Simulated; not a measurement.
Zn$_{3}$GaNO$_{3}$:
```
Zn3GaNO3
1.0
    3.25343     0.00000     0.00000
   -1.62672     2.81755     0.00000
    0.00000     0.00000    10.36913
Ga N Zn O
1 1 3 3
Direct
  0.33333   0.66667   0.01271
  0.33333   0.66667   0.18875
  0.66667   0.33333   0.24585
  0.33333   0.66667   0.49177
  0.66667   0.33333   0.73657
  0.66667   0.33333   0.44452
  0.33333   0.66667   0.69114
  0.66667   0.33333   0.93839
```

Relaxed with PBEsol.

**Question.** Decompose the optical modes at the zone centre into irreducible representations, and say which are infrared and Raman allowed.

**Answer.** Point group 3m: Γ_opt = 7A1 + 7E. Infrared: A1, E. Raman: A1, E.

**Question.** Assign frequencies (DFPT, the unnamed program at the PBEsol level (PAW)).

**Answer.** E 68, E 76, E 96, A1 158, A1 177, A1 239, E 310, A1 317, E 447, A1 448, E 461, E 467, A1 484, A1 701 cm⁻¹.

Space group P3m1. The start of the workflow was typed in or built on a structure type; neither database checked (COD, Materials Project) lists it. Whether it is the stable phase at ambient conditions was not checked. Symmetry was held in the PBEsol relaxation; of distortions, only those at the zone centre were tested. As this level gives no gap, phonon frequencies hold no LO–TO term and depend on the k-mesh and smearing (Fermi–Dirac, 0.1 eV here).

Potentials: the earlier of the program's two PAW sets. The files were generated under PBE; for other functionals the program regenerates the frozen cores, and for LDA and PBEsol the local potential too.
